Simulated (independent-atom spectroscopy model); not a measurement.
## X-ray reflectivity of Ni / Fe / Si

Calculated: specular X-ray reflectivity by Parratt recursion with Névot-Croce roughness and Henke factors; no beam divergence or background; θ is the grazing angle of incidence, not 2θ. Photon energy 8047.8 eV; layers from the top.

| layer | density (g/cm³) | thickness (nm) | roughness of its top (nm) |
| --- | --- | --- | --- |
| Ni | 8.7 | 2.04 | 0.33 |
| Fe | 7.61 | 2.92 | 0.68 |
| Si | 2.33 | substrate | 0.49 |

```
θ (°)  log₁₀ R
  0.1    -0.01
 0.15    -0.02
  0.2    -0.04
 0.25    -0.20
  0.3    -0.35
 0.35    -0.49
  0.4    -0.63
 0.45    -0.79
  0.5    -0.95
 0.55    -1.12
  0.6    -1.30
 0.65    -1.50
  0.7    -1.71
 0.75    -1.95
  0.8    -2.21
 0.85    -2.50
  0.9    -2.81
 0.95    -3.12
    1    -3.31
 1.05    -3.32
  1.1    -3.24
 1.15    -3.16
  1.2    -3.11
 1.25    -3.10
  1.3    -3.11
 1.35    -3.15
  1.4    -3.22
 1.45    -3.31
  1.5    -3.42
 1.55    -3.56
  1.6    -3.72
 1.65    -3.91
  1.7    -4.13
 1.75    -4.36
  1.8    -4.56
 1.85    -4.66
  1.9    -4.65
 1.95    -4.57
    2    -4.49
 2.05    -4.44
  2.1    -4.41
 2.15    -4.41
  2.2    -4.43
 2.25    -4.47
  2.3    -4.53
 2.35    -4.61
  2.4    -4.71
 2.45    -4.83
  2.5    -4.96
 2.55    -5.10
  2.6    -5.23
 2.65    -5.35
  2.7    -5.44
 2.75    -5.48
  2.8    -5.50
 2.85    -5.49
  2.9    -5.49
 2.95    -5.48
    3    -5.50
 3.05    -5.52
```

The reflectivity stays below one half from 0.3° on. Away from its ends the grid shows 2 minima deeper than 0.02 in log₁₀ R, and log₁₀ R is -5.5 at 3.05°.
